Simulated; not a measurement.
Structure relaxation, ZrO2

The start is a generated trial cell of ZrO2 in the cotunnite structure type. The structure is fully relaxed (lattice and positions, P = 0) with PBEsol (plane waves to 420 eV, PAW, scalar-relativistic). The first steps use a coarse 4×6×3 k-mesh.

Starting cell:
```
ZrO2
1.0
    5.65482     0.00000     0.00000
    0.00000     3.36466     0.00000
    0.00000     0.00000     6.71211
Zr O
4 8
Cartesian
  4.17156   0.84117   3.99975
  1.34415   0.84117   6.06842
  1.48326   2.52350   2.71236
  4.31067   2.52350   0.64369
  3.53426   0.84117   6.18655
  0.70685   0.84117   3.88161
  2.12056   2.52350   0.52556
  4.94797   2.52350   2.83050
  2.94164   0.84117   2.26198
  0.11423   0.84117   1.09407
  2.71318   2.52350   4.45013
  5.54059   2.52350   5.61804
```

```json
{
 "largest_initial_force": "1.18 eV/Å, on O5, O6, O7, O8 (atoms numbered as listed)",
 "outcome": "The space group stays Pnma (No. 62) (the run could not lower it); the end is AFLOW prototype A2B_oP12_62_2c_c (C23, as in PbCl2), with 12 atoms in the primitive cell",
 "energy_released": "0.074 eV/atom",
 "volume_change": "-6.6 %, from 10.64 to 9.94 Å³/atom",
 "Shortest distances (start → end)": "The closest pairs of elements (up to four, under 3.6 Å), start → end: O–Zr 2.13 → 2.13 Å; O–O 2.44 → 2.47 Å; Zr–Zr 3.36 → 3.31 Å",
 "band_gap_at_the_end": "2.84 eV, direct at Γ (no spin-orbit coupling)",
 "optimiser_moves": "7"
}
```

The end point of the relaxation:

```cif
data_O8Zr4
_chemical_formula_sum 'Zr4 O8'
_space_group_name_H-M_alt 'Pnma'
_space_group_IT_number 62
_space_group_name_Hall '-P 2ac 2n'
_cell_length_a 5.55283
_cell_length_b 3.31922
_cell_length_c 6.47124
_cell_angle_alpha 90.000
_cell_angle_beta 90.000
_cell_angle_gamma 90.000
loop_
_atom_site_label
_atom_site_type_symbol
_atom_site_symmetry_multiplicity
_atom_site_Wyckoff_symbol
_atom_site_fract_x
_atom_site_fract_y
_atom_site_fract_z
_atom_site_occupancy
Zr1 Zr 4 c 0.24671 0.75000 0.38898 1
O1 O 4 c 0.14006 0.25000 0.57457 1
O2 O 4 c 0.02435 0.25000 0.16114 1
```

Final values are on a 5×8×4 k-mesh of the relaxed cell. No spin polarisation in the result.

The run could not lose the symmetry of its start.

The first start was generated by placing the elements on the sites of a structure type. Materials Project lists a structure of ZrO2 in the same space group, Pnma (No. 62); the sites were not compared with it, nor with measured phases. Known forms of ZrO2 include space group No. 14, 137, 225.
